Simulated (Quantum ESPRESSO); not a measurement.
# Ti4O6NF: finding a planted mistake in a log

A calculation, not a measurement. The program is pw.x of Quantum ESPRESSO 7.5 (plane-wave density functional theory). The cell is made up: 12 atoms on a fluorite lattice, with randomly drawn elements, strain and displacements, not relaxed. PseudoDojo standard norm-conserving files (v0.5 for PBE, v0.4.1 for LDA and PBEsol) set the functional; there is no spin polarisation, spin-orbit coupling or dispersion term, and the masses in the input are unused placeholders.

Intended input:

```
&control calculation='scf', pseudo_dir='./dojo.nc.sr.pbe.v0_5.standard.upf', outdir='./o', disk_io='low', tprnfor=.true., tstress=.true. /
&system ibrav=0, nat=12, ntyp=4, nbnd=54, ecutwfc=84.00895049, nosym=.true., tot_charge=0,
 occupations='smearing', smearing='fd', degauss=0.0018374661
/
&electrons conv_thr=7.350e-09, electron_maxstep=60, /
ATOMIC_SPECIES
F 1.0 F.upf
N 1.0 N.upf
O 1.0 O.upf
Ti 1.0 Ti.upf
CELL_PARAMETERS angstrom
4.8871 0.0318 0.0433
0.0318 4.8781 0.0025
0.0433 0.0025 4.9281
ATOMIC_POSITIONS angstrom
Ti 0.005 0.0124 -0.003
Ti 0.0611 2.3978 2.4322
Ti 2.5431 0.0966 2.4687
Ti 2.4815 2.432 -0.0518
O 1.2573 1.2618 1.2679
N 1.2721 1.2263 3.721
F 1.2093 3.7063 1.2254
O 1.225 3.6711 3.7162
O 3.6925 1.2502 1.2438
O 3.7697 1.2895 3.7523
O 3.7413 3.69 1.2789
O 3.6447 3.7079 3.719
K_POINTS automatic
5 5 5 1 1 1
```

The log is shortened where brackets say so; the opening notice, blank lines, dates and the lines on written files are dropped, and the path of the files is cut. It prints rydbergs, bohrs and kilobars, and counts compression as positive stress. Where no state is partly filled, the Fermi energy that it prints is only some level between the filled and the empty states on the mesh, and need not lie in the true gap.

Log of the intended run:

```
     Program PWSCF v.7.5
     Parallel version (MPI & OpenMP), running on       4 processor cores
     Number of MPI processes:                 4
     Threads/MPI process:                     1
     [start-up lines left out]
     bravais-lattice index     =            0
     lattice parameter (alat)  =       9.2358  a.u.
     unit-cell volume          =     792.7308 (a.u.)^3
     number of atoms/cell      =           12
     number of atomic types    =            4
     number of electrons       =        96.00
     number of Kohn-Sham states=           54
     kinetic-energy cutoff     =      84.0090  Ry
     charge density cutoff     =     336.0358  Ry
     scf convergence threshold =      7.3E-09
     mixing beta               =       0.7000
     number of iterations used =            8  plain     mixing
     Exchange-correlation= PBE
                           (   1   4   3   4   0   0   0)
     [axes and pseudopotential details left out]
   Cartesian axes
     site n.     atom                  positions (alat units)
         1        Ti     tau(   1) = (   0.0010230   0.0025371  -0.0006138  )
         2        Ti     tau(   2) = (   0.0125015   0.4906090   0.4976475  )
         3        Ti     tau(   3) = (   0.5203385   0.0197651   0.5051157  )
         4        Ti     tau(   4) = (   0.5077347   0.4976066  -0.0105987  )
         5        O      tau(   5) = (   0.2572536   0.2581743   0.2594224  )
         6        N      tau(   6) = (   0.2602818   0.2509107   0.7613462  )
         7        F      tau(   7) = (   0.2474324   0.7583385   0.2507266  )
         8        O      tau(   8) = (   0.2506448   0.7511363   0.7603641  )
         9        O      tau(   9) = (   0.7555149   0.2558009   0.2544914  )
        10        O      tau(  10) = (   0.7713106   0.2638420   0.7677505  )
        11        O      tau(  11) = (   0.7654998   0.7550034   0.2616731  )
        12        O      tau(  12) = (   0.7457346   0.7586659   0.7609370  )
     number of k points=    63  Fermi-Dirac smearing, width (Ry)=  0.0018
                       cart. coord. in units 2pi/alat
        k(    1) = (   0.0984880   0.0994982   0.0982582), wk =   0.0320000
        k(    2) = (   0.0967311   0.0994080   0.2966217), wk =   0.0320000
     [further k points left out]
     Dense  grid:    82443 G-vectors     FFT dimensions: (  54,  54,  60)
     Estimated max dynamical RAM per process >     265.66 MB
     Estimated total dynamical RAM >    1002.27 MB
     Initial potential from superposition of free atoms
     starting charge      95.9936, renormalised to      96.0000
     Starting wfcs are   72 randomized atomic wfcs
     total cpu time spent up to now is        4.0 secs
     per-process dynamical memory:   213.4 Mb
     Self-consistent Calculation
     iteration #  1     ecut=    84.01 Ry     beta= 0.70
     Davidson diagonalization with overlap
     ethr =  1.00E-02,  avg # of iterations =  2.0
     total cpu time spent up to now is       10.1 secs
     total energy              =    -740.78496456 Ry
     estimated scf accuracy    <       6.44509591 Ry
     iteration #  2     ecut=    84.01 Ry     beta= 0.70
     Davidson diagonalization with overlap
     ethr =  6.71E-03,  avg # of iterations =  8.8
     total cpu time spent up to now is       23.4 secs
     total energy              =    -732.13976490 Ry
     estimated scf accuracy    <      96.66065089 Ry
     [iterations 3 to 21 left out]
     iteration # 22     ecut=    84.01 Ry     beta= 0.70
     Davidson diagonalization with overlap
     ethr =  5.06E-11,  avg # of iterations =  4.6
     total cpu time spent up to now is      187.1 secs
     total energy              =    -744.42792806 Ry
     estimated scf accuracy    <       0.00000003 Ry
     iteration # 23     ecut=    84.01 Ry     beta= 0.70
     Davidson diagonalization with overlap
     ethr =  3.55E-11,  avg # of iterations =  5.3
     total cpu time spent up to now is      194.1 secs
     End of self-consistent calculation
     [lines on levels left out]
     the Fermi energy is    12.1150 ev
!    total energy              =    -744.42792806 Ry
     estimated scf accuracy    <          4.2E-09 Ry
     smearing contrib. (-TS)   =      -0.00000000 Ry
     internal energy E=F+TS    =    -744.42792806 Ry
     The total energy is F=E-TS. E is the sum of the following terms:
     one-electron contribution =    -196.35662816 Ry
     hartree contribution      =     150.79253902 Ry
     xc contribution           =    -136.94075457 Ry
     ewald contribution        =    -561.92308435 Ry
     convergence has been achieved in  23 iterations
     Forces acting on atoms (cartesian axes, Ry/au):
     atom    1 type  4   force =    -0.01449253    0.04989417   -0.08279223
     atom    2 type  4   force =    -0.00883928   -0.04754429    0.07931150
     atom    3 type  4   force =     0.01395796    0.04972698    0.07733718
     atom    4 type  4   force =     0.00376449   -0.04560752   -0.08257189
     atom    5 type  3   force =    -0.00918439    0.00218838   -0.00355825
     atom    6 type  2   force =     0.03103849    0.00217548    0.00652018
     atom    7 type  1   force =     0.03534811    0.00039110    0.00964553
     atom    8 type  3   force =    -0.01153874   -0.01142864   -0.00620205
     atom    9 type  3   force =    -0.00816795   -0.00181880    0.01627956
     atom   10 type  3   force =    -0.01496189   -0.00940352   -0.02461166
     atom   11 type  3   force =    -0.01512761   -0.00209501   -0.00220709
     atom   12 type  3   force =    -0.00179667    0.01352167    0.01284922
     Total force =     0.200857     Total SCF correction =     0.000213
     Computing stress (Cartesian axis) and pressure
          total   stress  (Ry/bohr**3)                   (kbar)     P=      -51.94
  -0.00027609  -0.00005381  -0.00005249          -40.61       -7.92       -7.72
  -0.00005381  -0.00023909  -0.00006357           -7.92      -35.17       -9.35
  -0.00005249  -0.00006357  -0.00054412           -7.72       -9.35      -80.04
     init_run     :      3.81s CPU      3.95s WALL (       1 calls)
     electrons    :    189.50s CPU    190.12s WALL (       1 calls)
     forces       :      1.36s CPU      1.36s WALL (       1 calls)
     stress       :      4.58s CPU      4.59s WALL (       1 calls)
     [timing details left out]
     PWSCF        :   3m19.38s CPU   3m20.18s WALL
     JOB DONE.
```

A second run was made from an input with one planted mistake. Its log:

```
     Program PWSCF v.7.5
     Parallel version (MPI & OpenMP), running on       4 processor cores
     Number of MPI processes:                 4
     Threads/MPI process:                     1
     [start-up lines left out]
     bravais-lattice index     =            0
     lattice parameter (alat)  =       9.2358  a.u.
     unit-cell volume          =     792.7308 (a.u.)^3
     number of atoms/cell      =           12
     number of atomic types    =            4
     number of electrons       =        95.00
     number of Kohn-Sham states=           54
     kinetic-energy cutoff     =      84.0090  Ry
     charge density cutoff     =     336.0358  Ry
     scf convergence threshold =      7.3E-09
     mixing beta               =       0.7000
     number of iterations used =            8  plain     mixing
     Exchange-correlation= PBE
                           (   1   4   3   4   0   0   0)
     [axes and pseudopotential details left out]
   Cartesian axes
     site n.     atom                  positions (alat units)
         1        Ti     tau(   1) = (   0.0010230   0.0025371  -0.0006138  )
         2        Ti     tau(   2) = (   0.0125015   0.4906090   0.4976475  )
         3        Ti     tau(   3) = (   0.5203385   0.0197651   0.5051157  )
         4        Ti     tau(   4) = (   0.5077347   0.4976066  -0.0105987  )
         5        O      tau(   5) = (   0.2572536   0.2581743   0.2594224  )
         6        N      tau(   6) = (   0.2602818   0.2509107   0.7613462  )
         7        F      tau(   7) = (   0.2474324   0.7583385   0.2507266  )
         8        O      tau(   8) = (   0.2506448   0.7511363   0.7603641  )
         9        O      tau(   9) = (   0.7555149   0.2558009   0.2544914  )
        10        O      tau(  10) = (   0.7713106   0.2638420   0.7677505  )
        11        O      tau(  11) = (   0.7654998   0.7550034   0.2616731  )
        12        O      tau(  12) = (   0.7457346   0.7586659   0.7609370  )
     number of k points=    63  Fermi-Dirac smearing, width (Ry)=  0.0018
                       cart. coord. in units 2pi/alat
        k(    1) = (   0.0984880   0.0994982   0.0982582), wk =   0.0320000
        k(    2) = (   0.0967311   0.0994080   0.2966217), wk =   0.0320000
     [further k points left out]
     Dense  grid:    82443 G-vectors     FFT dimensions: (  54,  54,  60)
     Estimated max dynamical RAM per process >     265.66 MB
     Estimated total dynamical RAM >    1002.27 MB
     Initial potential from superposition of free atoms
     starting charge      95.9936, renormalised to      95.0000
     Starting wfcs are   72 randomized atomic wfcs
     total cpu time spent up to now is        4.0 secs
     per-process dynamical memory:   213.4 Mb
     Self-consistent Calculation
     iteration #  1     ecut=    84.01 Ry     beta= 0.70
     Davidson diagonalization with overlap
     ethr =  1.00E-02,  avg # of iterations =  2.0
     total cpu time spent up to now is        9.9 secs
     total energy              =    -742.10726735 Ry
     estimated scf accuracy    <       5.65261767 Ry
     iteration #  2     ecut=    84.01 Ry     beta= 0.70
     Davidson diagonalization with overlap
     ethr =  5.95E-03,  avg # of iterations = 10.1
     total cpu time spent up to now is       23.2 secs
     total energy              =    -733.43560669 Ry
     estimated scf accuracy    <      91.68864049 Ry
     [iterations 3 to 18 left out]
     iteration # 19     ecut=    84.01 Ry     beta= 0.70
     Davidson diagonalization with overlap
     ethr =  3.70E-11,  avg # of iterations =  6.0
     total cpu time spent up to now is      159.3 secs
     total energy              =    -745.25609712 Ry
     estimated scf accuracy    <          8.6E-09 Ry
     iteration # 20     ecut=    84.01 Ry     beta= 0.70
     Davidson diagonalization with overlap
     ethr =  9.05E-12,  avg # of iterations =  4.9
     total cpu time spent up to now is      167.0 secs
     End of self-consistent calculation
     [lines on levels left out]
     the Fermi energy is    10.9616 ev
!    total energy              =    -745.25609712 Ry
     estimated scf accuracy    <          2.3E-09 Ry
     smearing contrib. (-TS)   =      -0.00071417 Ry
     internal energy E=F+TS    =    -745.25538295 Ry
     The total energy is F=E-TS. E is the sum of the following terms:
     one-electron contribution =    -197.17688381 Ry
     hartree contribution      =     149.60985908 Ry
     xc contribution           =    -135.76527387 Ry
     ewald contribution        =    -561.92308435 Ry
     convergence has been achieved in  20 iterations
     Forces acting on atoms (cartesian axes, Ry/au):
     atom    1 type  4   force =    -0.04282062    0.02993129   -0.04955832
     atom    2 type  4   force =    -0.03900688   -0.02900029    0.04485417
     atom    3 type  4   force =     0.04612974    0.02115152    0.04098042
     atom    4 type  4   force =     0.03780052   -0.02698414   -0.05043337
     atom    5 type  3   force =    -0.00752994    0.00188098   -0.00422007
     atom    6 type  2   force =     0.01927322    0.00759027    0.00801861
     atom    7 type  1   force =     0.03429079    0.00091103    0.01045659
     atom    8 type  3   force =    -0.00640070   -0.01044485   -0.00201601
     atom    9 type  3   force =    -0.00661284   -0.00110577    0.01697966
     atom   10 type  3   force =    -0.01557131   -0.00796851   -0.02110154
     atom   11 type  3   force =    -0.01888222    0.00088806   -0.00288022
     atom   12 type  3   force =    -0.00066976    0.01315040    0.00892007
     Total force =     0.149097     Total SCF correction =     0.000128
     Computing stress (Cartesian axis) and pressure
          total   stress  (Ry/bohr**3)                   (kbar)     P=     -281.46
  -0.00159794  -0.00005311  -0.00006630         -235.06       -7.81       -9.75
  -0.00005311  -0.00203009  -0.00005936           -7.81     -298.64       -8.73
  -0.00006630  -0.00005936  -0.00211197           -9.75       -8.73     -310.68
     init_run     :      3.80s CPU      3.95s WALL (       1 calls)
     electrons    :    162.66s CPU    163.00s WALL (       1 calls)
     forces       :      1.30s CPU      1.31s WALL (       1 calls)
     stress       :      4.26s CPU      4.26s WALL (       1 calls)
     [timing details left out]
     PWSCF        :   2m52.12s CPU   2m52.64s WALL
     JOB DONE.
```

Question: what was wrong in the second input?

Answer: the cell has the wrong charge. The input lines that differ, file-writing options aside:

```
- &system ibrav=0, nat=12, ntyp=4, nbnd=54, ecutwfc=84.00895049, nosym=.true., tot_charge=0,
+ &system ibrav=0, nat=12, ntyp=4, nbnd=54, ecutwfc=84.00895049, nosym=.true., tot_charge=1,
```

```
                                            intended run  run with the mistake
                          free energy (eV)    -10128.458            -10139.726
                    smearing term -TS (eV)        0.0000               -0.0097
                            pressure (GPa)         -5.19                -28.15
            largest force component (eV/Å)         2.129                 1.297
largest change of a force component (eV/Å)                               0.935
                                iterations            23                    20
```

For scale, a rerun of the intended cell at 1437 eV and a 7 x 7 x 7 mesh moved values by no more than 0.002 eV in energy, 0.05 GPa in stress and 0.005 eV/Å in force. The charged cell sits in a uniform background, so its energy and stress rest on the program's zero of potential.